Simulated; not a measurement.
CaCl$_{2}$ in space group Pnnm (No. 58; Ca on 2a, Cl on 4g) at seven volumes, r²SCAN in a plane-wave PAW code, shape and atoms relaxed at each. One row is withheld.

```csv
V (Å³/atom),P (GPa),gap on the k-mesh (eV)
25.561,3.11,5.95
26.404,1.82,6.01
27.247,0.82,6.08
28.090,0.00,6.02
28.932,?,?
29.775,-1.42,5.91
30.618,-2.15,5.90
```

**Question.** Fit the shown pressures and predict the withheld one.

**Answer.** P = (3/2)B₀(x^(7/2) − x^(5/2))[1 + (3/4)(B′ − 4)(x − 1)] with x = (V₀/V)^(2/3). Least squares on the six rows gives V₀ = 28.049 Å³/atom, B₀ = 27.9 GPa, B′ = 3.63. At V = 28.932, x = 0.9795 and P = -0.82 GPa. The run itself gave -0.62 GPa. The structure changes along the series: a and b are 6.25 and 6.49 Å at 28.090 Å³/atom but 6.50 and 6.52 Å at 29.775, so the orthorhombic cell becomes nearly tetragonal, close to rutile. One equation of state across this change is a poor description, and the fitted B₀ and B′ belong to neither form alone.

**Question.** Do the same for the gap.

**Answer.** A parabola in y = ln(V/V₀) gives E_g = 6.04 + (-0.6)y + (-15)y² eV; at y = 0.0310 that is 6.00 eV. The run gave 5.93 eV, so one parabola does not hold across the change towards rutile; the band edges may also move to other bands or points.

The first step of the workflow began from a Materials Project structure, measured or hypothetical; the Crystallography Open Database files this formula in space group No. 58, but the cells were not matched. Its standing as an ambient phase is unchecked. The r²SCAN relaxation kept the symmetry of its start; its stability against distortions is not shown here.

Potentials: the later of the program's two PAW sets.
